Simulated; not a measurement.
Input and command of a calculation (plane waves; scalar-relativistic PAW potentials unless the input names others):

```yaml
crystal:
  lattice:
    - [6.8899160828, 0.0, 0.0]
    - [0.0, 6.8899160828, 0.0]
    - [0.0, 0.0, 6.8899160828]
  atoms:
    - { symbol: "Y", position: [0.0, 0.5, 0.5] }
    - { symbol: "Y", position: [0.0, 0.5, 0.0] }
    - { symbol: "Y", position: [0.5, 0.0, 0.5] }
    - { symbol: "Y", position: [0.0, 0.0, 0.5] }
    - { symbol: "Y", position: [0.5, 0.0, 0.0] }
    - { symbol: "Y", position: [0.5, 0.5, 0.0] }
    - { symbol: Au, position: [0.25, 0.25, 0.25] }
    - { symbol: Au, position: [0.25, 0.75, 0.75] }
    - { symbol: Au, position: [0.75, 0.75, 0.25] }
    - { symbol: Au, position: [0.75, 0.25, 0.75] }
basis:
  ecutwfc: 420
kpoints:
  mp_grid: { grid: [6, 6, 6] }
hamiltonian:
  xc: pbe
scf:
  occupations: { method: gaussian, width: 0.1 }
  mixing: { preconditioner: ldos }
output:
  forces: true
  eigenvalues: true
  stress: true
relax:
  adjacent_minimum: "off"
  f_tol: 0.01
  max_steps: 80
  cell: { stress_tol: 0.05 }
```

```bash
dft run input.yaml --threads 1 --pin off --max-ram 2560MiB --backend cpu --events-out ev --progress --plain --runs-dir out
```

Abridged log:
```
Pseudopotentials: kind: paw
Pseudopotential: Y, paw, valence charge 11, recommended cutoff 420 eV (normal)
Pseudopotential: Au, paw, valence charge 19, recommended cutoff 420 eV (normal)
Functional definition: PBE
Crystal: 10 atoms, lattice volume = 327.071 Å³
Basis set: ecut = 420 eV, 6403 PW (Γ), exchange–correlation on 96×96×96 points (8 copies of the dense FFT grid, shifted against one another)
Bands: 86, of which v1, the nominal top of the filled ones, is band 71 counted from 1 (70 counted from 0)
Symmetry: 48 space group operations
Space group: Pn-3m (ITA 224), of the structure as read, at distance tolerance 6.9e-5 Å
k-points: 20 of 216
Initial density: superposition of atomic densities (neutral atoms: chi_scale 0, normalization atom), corrected by the library's trained network
Initial wavefunctions: pseudopotential atomic-orbital guess
Functional: x = pbe(κ = 0.804, μ = 0.21951497), c = pbe(β = 0.06672455)
SCF iter   1: F=—  HF=-75692.387026 eV  |F-HF|=—  |Δ(HF+E_count)|=         —  Δρ=2.31e-3  dr2=4.24e-2  ethr=1.77e-3  ⟨swp⟩=6.5  Hψ=5996  notcnv=0
SCF iter   2: F=—  HF=-75692.378941 eV  |F-HF|=—  |Δ(HF+E_count)|=   8.08e-3  Δρ=8.66e-4  dr2=4.00e-3  ethr=2.99e-5  ⟨swp⟩=2.2  Hψ=2702  notcnv=0
SCF iter   3: F=—  HF=-75692.379293 eV  |F-HF|=—  |Δ(HF+E_count)|=   3.51e-4  Δρ=3.04e-4  dr2=4.67e-4  ethr=2.82e-6  ⟨swp⟩=2.4  Hψ=2442  notcnv=0
SCF iter   4: F=—  HF=-75692.379289 eV  |F-HF|=—  |Δ(HF+E_count)|=   3.45e-6  Δρ=2.27e-4  dr2=1.90e-4  ethr=3.29e-7  ⟨swp⟩=3.0  Hψ=3325  notcnv=0
SCF iter   5: F=—  HF=-75692.379265 eV  |F-HF|=—  |Δ(HF+E_count)|=   2.41e-5  Δρ=6.64e-5  dr2=1.92e-5  ethr=1.34e-7  ⟨swp⟩=2.0  Hψ=2830  notcnv=0
SCF iter   6: F=—  HF=-75692.379472 eV  |F-HF|=—  |Δ(HF+E_count)|=   2.07e-4  Δρ=1.50e-5  dr2=1.27e-6  ethr=1.35e-8  ⟨swp⟩=2.0  Hψ=2180  notcnv=0
SCF iter   7: F=-75692.379473 eV  HF=-75692.379473 eV  |F-HF|=4.98e-8  |Δ(HF+E_count)|=   2.23e-7  Δρ=3.59e-6  dr2=8.08e-8  ethr=7.04e-11  ⟨swp⟩=9.1  Hψ=8084  notcnv=0
SCF 1 converged in 7 iterations: F = -75692.379473 eV  dr2 = 8.08e-8
relax step   1: F+E_penalty+E_count = -75692.37947264 eV  Δ(F+E_penalty+E_count) = +0.000e0 eV  max|allowed force component| = 9.021e-18 eV/Å  Δτ_max = 0.0000 Å  P = +0.017 GPa  Ω = 327.071 Å³  (7 SCF iters, dr2 threshold 1.00e-7 eV, accepted)
Initial density: handed on by an earlier stage of this run
Initial wavefunctions: pseudopotential atomic-orbital guess (no wavefunctions were taken with the density)
SCF iter   1: F=—  HF=-75692.379260 eV  |F-HF|=—  |Δ(HF+E_count)|=         —  Δρ=3.58e-6  dr2=6.09e-8  ethr=1.97e-7  ⟨swp⟩=3.9  Hψ=10553  notcnv=0
SCF iter   2: F=—  HF=-75692.379473 eV  |F-HF|=—  |Δ(HF+E_count)|=   2.12e-4  Δρ=3.05e-6  dr2=2.81e-8  ethr=4.29e-11  ⟨swp⟩=3.1  Hψ=3792  notcnv=0
SCF iter   3: F=—  HF=-75692.379473 eV  |F-HF|=—  |Δ(HF+E_count)|=  8.88e-10  Δρ=2.17e-6  dr2=2.83e-8  ethr=1.98e-11  ⟨swp⟩=2.0  Hψ=3089  notcnv=0
SCF iter   4: F=—  HF=-75692.379473 eV  |F-HF|=—  |Δ(HF+E_count)|=   5.12e-9  Δρ=4.26e-7  dr2=5.09e-10  ethr=1.98e-11  ⟨swp⟩=2.0  Hψ=2340  notcnv=0
SCF iter   5: F=-75692.379473 eV  HF=-75692.379473 eV  |F-HF|=1.46e-11  |Δ(HF+E_count)|=  4.37e-11  Δρ=1.69e-7  dr2=8.04e-11  ethr=1.00e-12  ⟨swp⟩=5.3  Hψ=6295  notcnv=0
SCF 2 converged in 5 iterations: F = -75692.379473 eV  dr2 = 8.04e-11
SCF converged after 5 iterations
Free energy (F): -75692.379473 eV
Harris-Foulkes:  -75692.379473 eV  (|F-HF|=1.46e-11)
Internal energy: -75692.299256 eV  (E = F + TS)
E sigma→0 (E₀):  -75692.339364 eV
Entropy (-TS):   -0.080217 eV (-8.022 meV/atom)
Fermi energy:    9.503724 eV
--- Forces (eV/Å), atoms counted from 1 ---
  atom   1  Y      0.00000000     0.00000000     0.00000000
  atom   2  Y      0.00000000     0.00000000     0.00000000
  atom   3  Y      0.00000000     0.00000000     0.00000000
  atom   4  Y      0.00000000     0.00000000     0.00000000
  atom   5  Y      0.00000000     0.00000000     0.00000000
  atom   6  Y      0.00000000     0.00000000     0.00000000
  atom   7  Au     0.00000000     0.00000000     0.00000000
  atom   8  Au     0.00000000     0.00000000     0.00000000
  atom   9  Au     0.00000000     0.00000000     0.00000000
  atom  10  Au     0.00000000     0.00000000     0.00000000
--- Stress (GPa, compression-positive) ---
        0.016628       0.000000       0.000000
        0.000000       0.016628       0.000000
        0.000000       0.000000       0.016628
  P = ⅓ Tr σ = 0.0166 GPa (0.166 kbar)
--- Relaxed structure (1 steps of the walk, 1 accepted, 1 SCFs on fresh bases) ---
  F+E_penalty+E_count = -75692.37947269 eV   max|allowed force component| = 1.006e-17 eV/Å   (the final SCF, on the basis selected at the relaxed cell)
  cell:  # Å, volume = 327.0708 Å³
    - [6.8899160828, 0.0, 0.0]
    - [0.0, 6.8899160828, 0.0]
    - [0.0, 0.0, 6.8899160828]
  atoms:
    - { symbol: Y, position: [0.0, 0.5, 0.5] }
    - { symbol: Y, position: [0.0, 0.5, 0.0] }
    - { symbol: Y, position: [0.5, 0.0, 0.5] }
    - { symbol: Y, position: [0.0, 0.0, 0.5] }
    - { symbol: Y, position: [0.5, 0.0, 0.0] }
    - { symbol: Y, position: [0.5, 0.5, 0.0] }
    - { symbol: Au, position: [0.25, 0.25, 0.25] }
    - { symbol: Au, position: [0.25, 0.75000000, 0.75000000] }
    - { symbol: Au, position: [0.75000000, 0.75000000, 0.25] }
    - { symbol: Au, position: [0.75000000, 0.25, 0.75000000] }
```

Apart from outputs and empty bands, the input differs from a reference run on usual settings in scf.mixing.preconditioner: not typed → "ldos". The reference, at the same start, ended its own course with a relaxed volume of 32.71 Å³/atom, pressure 0.02 GPa, largest force 0.000 eV/Å, no gap on the mesh. This run converged in 12 SCF iterations over all its steps (reference: 12) with an energy at zero smearing within 0.01 meV/atom of the reference's, a relaxed volume of 32.71 Å³/atom, pressure 0.02 GPa, largest force 0.000 eV/Å, no gap on the mesh.

The run took 100 s on 1 thread of Intel(R) Xeon(R) Platinum 8488C (Sapphire Rapids), on a shared host, peak memory 0.82 GiB.